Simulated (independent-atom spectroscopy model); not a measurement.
X-ray reflectivity of ZnO / Ti / WSe₂ / Al₂O₃

Simulated: specular X-ray reflectivity by Parratt recursion with Névot-Croce roughness and Henke factors; no beam divergence or background; θ is the grazing angle of incidence, not 2θ. Photon energy 8047.8 eV; layers from the top.

```
layer  density (g/cm³)  thickness (nm)  roughness of its top (nm)
  ZnO             5.29            4.66                       0.97
   Ti             4.04            9.11                       0.58
 WSe₂             7.99            22.8                       0.56
Al₂O₃             3.95       substrate                       0.37
```

| θ (°) | log₁₀ R |
| --- | --- |
| 0.08 | -0.01 |
| 0.11 | -0.01 |
| 0.14 | -0.01 |
| 0.17 | -0.02 |
| 0.2 | -0.03 |
| 0.23 | -0.04 |
| 0.26 | -0.06 |
| 0.29 | -0.11 |
| 0.32 | -0.33 |
| 0.35 | -1.25 |
| 0.38 | -0.57 |
| 0.41 | -0.98 |
| 0.44 | -0.95 |
| 0.47 | -1.11 |
| 0.5 | -1.96 |
| 0.53 | -2.06 |
| 0.56 | -2.24 |
| 0.59 | -3.70 |
| 0.62 | -2.14 |
| 0.65 | -2.05 |
| 0.68 | -2.45 |
| 0.71 | -2.56 |
| 0.74 | -2.30 |
| 0.77 | -2.44 |
| 0.8 | -3.10 |
| 0.83 | -5.35 |
| 0.86 | -3.76 |
| 0.89 | -4.33 |
| 0.92 | -3.52 |
| 0.95 | -3.09 |
| 0.98 | -3.17 |
| 1.01 | -3.80 |
| 1.04 | -4.33 |
| 1.07 | -3.67 |
| 1.1 | -3.71 |
| 1.13 | -4.02 |
| 1.16 | -3.94 |
| 1.19 | -3.92 |
| 1.22 | -4.51 |
| 1.25 | -4.53 |
| 1.28 | -3.79 |
| 1.31 | -3.65 |
| 1.34 | -3.91 |
| 1.37 | -4.79 |
| 1.4 | -5.10 |
| 1.43 | -4.46 |
| 1.46 | -4.54 |
| 1.49 | -4.70 |
| 1.52 | -4.52 |
| 1.55 | -4.50 |

The reflectivity stays below one half from 0.32° on. Away from its ends the grid shows 11 minima deeper than 0.02 in log₁₀ R, and log₁₀ R is -4.5 at 1.55°.
